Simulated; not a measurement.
A run. Input:

Input:
```yaml
crystal:
  lattice:
    - [-1.5917856068, 1.5917856068, 1.5917856068]
    - [1.5917856068, -1.5917856068, 1.5917856068]
    - [1.5917856068, 1.5917856068, -1.5917856068]
  atoms:
    - { symbol: W, position: [0.0, 0.0, 0.0] }
kpoints:
  mp_grid: { grid: [18, 18, 18] }
  band_path:
    path:
      - [[0.0, 0.0, 0.0], [0.5, -0.5, 0.5], [0.0, 0.0, 0.5], [0.0, 0.0, 0.0], [0.25, 0.25, 0.25], [0.5, -0.5, 0.5]]  # Γ-H-N-Γ-P-H
      - [[0.25, 0.25, 0.25], [0.0, 0.0, 0.5]]  # P-N
    npoints: 18
basis: { xc_grid: 2 }
hamiltonian:
  xc: pbe
  pseudopotentials: { kind: paw }
scf:
  n_extra_bands: 8
  convergence: { dr2_threshold: 0.0000000001 }
  occupations: { method: gaussian, width: 0.1 }
checkpoint: { write: metal.run }
output:
  forces: true
  stress: true
  eigenvalues: true
  cutoff_correction: 700 eV
  dos:
    e_range: [-15.0, 12.0]
    de: 0.05
    nscf_kmesh: { grid: [27, 27, 27] }
    projected: { site_lists: { cell: [W] } }
```

Output (shortened):

```
Pseudopotential: W, paw, valence charge 14
Functional definition: PBE
Crystal: 1 atoms, lattice volume = 16.133 Å³
Basis set: ecut = 420 eV, 321 PW (Γ), exchange–correlation on 40×40×40 points (8 copies of the dense FFT grid, shifted against one another)
Bands: 15, of which v1, the nominal top of the filled ones, is band 7 counted from 1 (6 counted from 0)
Symmetry: 48 space group operations
Space group: Im-3m (ITA 229), of the structure as read, at distance tolerance 2.5e-5 Å
k-points: 195 of 5832
SCF iter   1: F=—  HF=-10384.820100 eV  |F-HF|=—  |Δ(HF+E_count)|=         —  Δρ=1.82e-3  dr2=3.01e-4  ethr=1.77e-3  ⟨swp⟩=5.1  Hψ=14317  notcnv=0  defer=207
preconditioner: auto → none
SCF iter   2: F=—  HF=-10384.819689 eV  |F-HF|=—  |Δ(HF+E_count)|=   4.11e-4  Δρ=7.59e-4  dr2=1.98e-5  ethr=2.15e-6  ⟨swp⟩=2.2  Hψ=5332  notcnv=0  defer=250
SCF iter   3: F=—  HF=-10384.819713 eV  |F-HF|=—  |Δ(HF+E_count)|=   2.43e-5  Δρ=3.82e-4  dr2=4.71e-6  ethr=1.42e-7  ⟨swp⟩=1.0  Hψ=2553  notcnv=0  defer=250
SCF iter   4: F=—  HF=-10384.819721 eV  |F-HF|=—  |Δ(HF+E_count)|=   7.86e-6  Δρ=4.71e-5  dr2=7.88e-8  ethr=3.36e-8  ⟨swp⟩=2.2  Hψ=3196  notcnv=0  defer=250
SCF iter   5: F=—  HF=-10384.819721 eV  |F-HF|=—  |Δ(HF+E_count)|=   5.99e-7  Δρ=6.30e-6  dr2=4.55e-9  ethr=5.63e-10  ⟨swp⟩=2.0  Hψ=3136  notcnv=0  defer=250
SCF iter   6: F=—  HF=-10384.819721 eV  |F-HF|=—  |Δ(HF+E_count)|=  1.31e-10  Δρ=1.14e-6  dr2=1.71e-10  ethr=3.25e-11  ⟨swp⟩=2.6  Hψ=3586  notcnv=0  defer=250
SCF iter   7: F=-10384.819721 eV  HF=-10384.819721 eV  |F-HF|=3.64e-12  |Δ(HF+E_count)|=  5.28e-11  Δρ=1.75e-8  dr2=1.09e-14  ethr=1.00e-12  ⟨swp⟩=8.0  Hψ=10452  notcnv=0
SCF 1 converged in 7 iterations: F = -10384.819721 eV  dr2 = 1.09e-14
NSCF: frozen V_eff on 110 k-points
NSCF: frozen V_eff on 560 k-points
SCF converged after 7 iterations
Free energy (F): -10384.819721 eV
Harris-Foulkes:  -10384.819721 eV  (|F-HF|=3.64e-12)
Internal energy: -10384.816174 eV  (E = F + TS)
E sigma→0 (E₀):  -10384.817947 eV
Entropy (-TS):   -0.003548 eV (-3.548 meV/atom)
Estimated correction to a cutoff of 700 eV: -0.001316 eV
Fermi energy:    22.175613 eV
--- Per-component energies (eV) ---
  E_band       = -87.389785
  E_kinetic    = 449.518079
  E_local      = -610.825163  (includes V_loc(G=0)·N_el)
  E_nonlocal   = 0.288939
  E_hartree    = 218.571577
  E_xc         = -266.832269
  E_vxc        = -238.646618  (∫ρ·V_xc dr)
  E_paw        = -8562.392957  (= ΣΔE_a)
  E_vpaw       = -124.868112  (= ΣTr[D̂ρ^β])
  E_aug_tail   = -0.000063  (compensation charges beyond the density's cutoff)
  E_ewald      = -1613.144315
  E_smearing   = -0.003548  (= −TS)
  E_closure    = 0.000000  (closes the sum)
  Σ components = -10384.819721   (vs F -10384.819721, Δ=0.00e0)
  [band-id]    e_kinetic+e_local+e_nonlocal+2·e_hartree+e_vxc+e_vpaw+e_augmentation_tail = -87.389785   (vs E_band -87.389785, Δ=2.00e-7)
--- Forces (eV/Å), atoms counted from 1 ---
  atom   1  W      0.00000000     0.00000000     0.00000000
  max |Σ_I F_I| component: 0.0 eV/Å
--- Stress (GPa, compression-positive) ---
       -0.000124       0.000000       0.000000
        0.000000      -0.000124       0.000000
        0.000000       0.000000      -0.000124
  P = ⅓ Tr σ = -0.0001 GPa (-0.001 kbar)
--- Band table (eV; the first three rows and the last of 195) ---
  k-point 0: bands = ["-51.9475", "-15.5735", "-15.5735", "-15.5735", "12.6438", "20.9695", "20.9695", "20.9695", "24.3882", "24.3882", "36.6463", "36.6463", "36.6463", "48.6244", "48.6244"]
  k-point 1: bands = ["-51.9437", "-15.6131", "-15.5859", "-15.5736", "12.7907", "20.8807", "20.9504", "21.1112", "24.2453", "24.3897", "36.7704", "36.8931", "37.0021", "47.1720", "47.9892"]
  k-point 2: bands = ["-51.9330", "-15.7263", "-15.6215", "-15.5741", "13.2153", "20.6350", "20.8665", "21.5315", "23.9381", "24.4011", "37.0804", "37.6113", "37.9087", "45.2493", "46.5374"]
  k-point 194: bands = ["-51.7294", "-16.4293", "-16.4293", "-16.4293", "16.4786", "16.4786", "27.2130", "27.2130", "27.2130", "30.2819", "30.2819", "30.2819", "37.9635", "44.9355", "44.9355"]
```

Cost: very roughly 8 core-seconds on shared cores.

The PBE relaxation kept the symmetry of its start. No spin polarisation was allowed. Scalar-relativistic: spin–orbit coupling is off unless named, which matters more the heavier the elements.

Potentials: the later of the program's two PAW sets.

The program is a plane-wave DFT code.
